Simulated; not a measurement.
Generalised stacking fault of hypothetical YbSi2 (fluorite) on the {100} plane. The cell below holds the perfect crystal with the plane normal along z; tilting its third vector by the shift puts one fault into each cell, between planes 1.61 Å apart, at fixed cell height.

```yaml
crystal:
  lattice:
    - [4.54774, 0.00000, 0.00000]
    - [0.00000, 4.54774, 0.00000]
    - [2.27387, 2.27387, 9.64721]
  atoms:
    - { symbol: Yb, position: [0.00000, 0.00000, 0.91667] }
    - { symbol: Yb, position: [0.33333, 0.33333, 0.25000] }
    - { symbol: Yb, position: [0.66667, 0.66667, 0.58333] }
    - { symbol: Si, position: [0.91667, 0.41667, 0.08333] }
    - { symbol: Si, position: [0.25000, 0.75000, 0.41667] }
    - { symbol: Si, position: [0.58333, 0.08333, 0.75000] }
    - { symbol: Si, position: [0.41667, 0.91667, 0.08333] }
    - { symbol: Si, position: [0.75000, 0.25000, 0.41667] }
    - { symbol: Si, position: [0.08333, 0.58333, 0.75000] }
```

In-plane vectors a = (4.548, 0.000) Å, b = (0.000, 4.548) Å, area 20.68 Å². The shift is s times the vector a + b (length 6.431 Å), so s = 1 restores the start. The shift is rigid: no atom relaxes. γ = [E(shift) − E(0)] / area.

All values below come from r2SCAN (plane waves to 500 eV, PAW, scalar-relativistic). k mesh 9×9×9 (Γ-centred), Fermi-Dirac smearing 0.05 eV. E is the zero-smearing estimate. With partly filled bands, the k mesh leaves noise in γ, roughly 0.02 J/m² as judged from a few cases. Faults lie only 9.6 Å apart, and holding the cell height and the atoms raises γ above its relaxed value. YbSi2 is run without spin polarisation. YbSi2 was placed on the fluorite prototype; in this space group it isn't among the measured cells at hand, so it is a hypothetical phase, unless it forms under other conditions. YbSi2 was relaxed with its symmetry unable to fall. The f-shell state is unchecked: a lower one may exist. γ is measured from zero shift. The last digit holds for this mesh only.

| s | γ (J/m²) |
|---|---|
| 0.000 | 0.00 |
| 0.083 | 0.54 |
| 0.167 | 1.76 |
| 0.250 | withheld |
| 0.333 | 1.84 |
| 0.417 | 0.60 |
| 0.500 | 0.04 |
| 0.583 | 0.60 |
| 0.667 | 1.84 |
| 0.750 | withheld |
| 0.833 | 1.76 |
| 0.917 | 0.54 |

Fit a Fourier form (three harmonics of 1 − cos and sin) to the given rows and predict γ at s = 0.750.

Least squares on the 10 given rows: γ = (0.030)·[1 − cos(2πs)] + (1.192)·[1 − cos(4πs)] + (-0.027)·[1 − cos(6πs)], in J/m²; root-mean-square residual 0.022 J/m². At 0.750 the fit gives 2.39 J/m²; the calculation gives 2.48 J/m², so the interpolation is off by -0.09 (-3.6 %). 

(The slope of γ gives the shear force per area between the displaced halves; near zero shift its curvature is an elastic stiffness.)
